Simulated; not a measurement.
**Rh structure problem**

```yaml
crystal:
  lattice:
    - [0.00000, 2.71636, 2.71636]
    - [2.71636, 0.00000, 2.71636]
    - [2.71636, 2.71636, 0.00000]
  atoms:
    - { symbol: Rh, position: [0.50000, 0.50000, 0.50000] }
    - { symbol: Rh, position: [0.75000, 0.75000, 0.75000] }
```

**Question.** Compute the reciprocal basis b1, b2, b3 (a_i·b_j = 2π δ_ij).

**Answer.** rows in 1/Å:
```
-1.1565   1.1565   1.1565
 1.1565  -1.1565   1.1565
 1.1565   1.1565  -1.1565
```

Zone volume 6.188 Å⁻³.

**Question.** Reduce the Γ-centred 11×11×11 Monkhorst–Pack mesh by symmetry and time reversal: how many points are left?

**Answer.** 56 of 1331.

The structure was relaxed: PBEsol, not spin-polarised, no dispersion term. This is a model phase: the elements were set into a structure type, and it need not exist. By spglib and pymatgen, symprec 0.01 Å.
